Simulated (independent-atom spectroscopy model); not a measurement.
Simulated ion backscattering from a thin film (Rutherford cross sections with L'Ecuyer screening, mean atomic weights, no energy loss or resonances); ideal resolution, and atoms about as light as the ion give no peak. Conditions: 2 MeV ⁴He ions, scattering angle 150°.

Q: Which composition gives this spectrum?

| energy (keV) | relative intensity |
| --- | --- |
| 770 | 28.9 |
| 1231 | 24.5 |
| 1491 | 29.3 |
| 1591 | 100.0 |

In this model the signal per atom, relative to the largest, is 0.0642 for the peak at 770, 0.245 for the peak at 1231, 0.586 for the peak at 1491, 1.00 for the peak at 1591.

A. VZn₆P₃O₁₆
B. V₂Zn₃P₄O₁₈
C. VZnP₂O₇
D. VZn₂P₂O₉

A: D. Assignments: 770 O, 1231 P, 1491 V, 1591 Zn. Intensity over signal per atom gives O 28.9/0.0642 ≈ 450, P 24.5/0.245 ≈ 100, V 29.3/0.586 ≈ 50, Zn 100.0/1.00 ≈ 100, in the ratio 9 : 2 : 1 : 2.
